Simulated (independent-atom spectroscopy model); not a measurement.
## X-ray reflectivity of WS₂ / Cu / NbN / VO₂ / SiC

Model calculation of the specular X-ray reflectivity by Parratt recursion with Névot-Croce roughness and Henke factors; no beam divergence or background; θ is the grazing angle of incidence, not 2θ. Photon energy 10000 eV; layers from the top.

```csv
layer,density (g/cm³),thickness (nm),roughness of its top (nm)
WS₂,7.44,4.71,1
Cu,8.73,12,0.76
NbN,7.35,4.03,0.87
VO₂,4.54,25.1,0.32
SiC,3.21,substrate,0.96
```

(θ (°), log₁₀ R): (0.070, -0.01), (0.090, -0.02), (0.110, -0.02), (0.130, -0.03), (0.150, -0.03), (0.170, -0.04), (0.190, -0.05), (0.210, -0.06), (0.230, -0.07), (0.250, -0.09), (0.270, -0.12), (0.290, -0.17), (0.310, -0.29), (0.330, -0.50), (0.350, -0.90), (0.370, -1.51), (0.390, -1.62), (0.410, -1.82), (0.430, -2.10), (0.450, -2.35), (0.470, -3.11), (0.490, -2.79), (0.510, -2.54), (0.530, -2.81), (0.550, -3.20), (0.570, -3.33), (0.590, -3.56), (0.610, -2.98), (0.630, -2.64), (0.650, -2.62), (0.670, -2.79), (0.690, -2.98), (0.710, -3.21), (0.730, -3.81), (0.750, -3.94), (0.770, -3.28), (0.790, -3.08), (0.810, -3.08), (0.830, -3.11), (0.850, -3.18), (0.870, -3.40), (0.890, -3.90), (0.910, -5.21), (0.930, -4.67), (0.950, -4.19), (0.970, -3.95), (0.990, -3.80), (1.010, -3.79), (1.030, -3.96), (1.050, -4.30), (1.070, -4.79), (1.090, -5.27), (1.110, -5.16), (1.130, -4.83), (1.150, -4.67), (1.170, -4.69), (1.190, -4.85), (1.210, -5.05), (1.230, -5.13), (1.250, -5.03)

The reflectivity stays below one half from 0.33° on. Away from its ends the grid shows 6 minima deeper than 0.02 in log₁₀ R, and log₁₀ R is -5.0 at 1.25°. Above the critical angle this step would barely resolve the fastest fringes.
